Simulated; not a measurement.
### Question
Each is relaxed and computed with plane-wave PAW r²SCAN. Which is the only metal?
(A) CeSi3Os, I4mm (Ce on 2a, Si on 2a, Si on 4b, Os on 2a)
(B) SiC, zinc blende
(C) Mg2H6Os, Fm-3m (Mg on 8c, H on 24e, Os on 4a)
(D) HfSiO4, I4_1/amd (O on 16h, Si on 4b, Hf on 4a)

### Answer
A, CeSi3Os, I4mm (Ce on 2a, Si on 2a, Si on 4b, Os on 2a). CeSi3Os: metal; SiC: gap 1.71 eV (indirect); HfSiO4: gap 6.00 eV (indirect); Mg2H6Os: gap 3.82 eV. The 4f shell is in the valence, and the state reached may lie above the lowest one. Spin orders computed, not proven ground states: CeSi3Os, I4mm (Ce on 2a, Si on 2a, Si on 4b, Os on 2a) ferromagnetic. Standing as an ambient phase not checked: CeSi3Os, I4mm (Ce on 2a, Si on 2a, Si on 4b, Os on 2a); Mg2H6Os, Fm-3m (Mg on 8c, H on 24e, Os on 4a). All cells were relaxed under the symmetry of their starts (and spin orders); stability against distortions was not tested throughout. Rows with no word on spin ran without spin polarisation. No Hubbard U is applied. Scalar-relativistic: spin–orbit coupling is off unless named, which matters more the heavier the elements.

Potentials: the later of the program's two PAW sets.
